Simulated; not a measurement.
Data:

Hg2WO4:
```cif
data_Hg4O8W2
_chemical_formula_sum 'Hg4 W2 O8'
_space_group_name_H-M_alt 'P 1'
_space_group_IT_number 1
_cell_length_a 7.24539
_cell_length_b 7.24539
_cell_length_c 4.92192
_cell_angle_alpha 75.416
_cell_angle_beta 104.584
_cell_angle_gamma 74.277
loop_
_space_group_symop_operation_xyz
  'x, y, z'
loop_
_atom_site_label
_atom_site_type_symbol
_atom_site_fract_x
_atom_site_fract_y
_atom_site_fract_z
_atom_site_occupancy
Hg1 Hg 0.24967 0.53033 0.01993 1
Hg2 Hg 0.75033 0.46967 0.98007 1
Hg3 Hg 0.53033 0.24967 0.48007 1
Hg4 Hg 0.46967 0.75033 0.51993 1
W1 W 0.90137 0.90137 0.25000 1
W2 W 0.09863 0.09863 0.75000 1
O1 O 0.94977 0.66227 0.20242 1
O2 O 0.05023 0.33773 0.79758 1
O3 O 0.66227 0.94977 0.29758 1
O4 O 0.33773 0.05023 0.70242 1
O5 O 0.08346 0.81832 0.64939 1
O6 O 0.91654 0.18168 0.35061 1
O7 O 0.81832 0.08346 0.85061 1
O8 O 0.18168 0.91654 0.14939 1
```

This is the r²SCAN+D4-relaxed structure.

Task: All from DFT-r²SCAN+D4 with PAW potentials, unless another level is named. Predict the Bader charges.

Result: Hg +0.66, W +3.05, O -1.16 to -1.02 e.

Space group C2/c. The workflow started from a Materials Project entry (that database holds measured and hypothetical structures alike); the Crystallography Open Database copy checked does not list it. Whether it is the stable phase at ambient conditions was not checked. Symmetry was held in the r²SCAN+D4 relaxation; whether a distortion lowers the energy is not shown. No spin polarisation was allowed. No Hubbard U is applied. Scalar-relativistic: spin–orbit coupling is off unless named, which matters more the heavier the elements.

Potentials: the later of the program's two PAW sets.
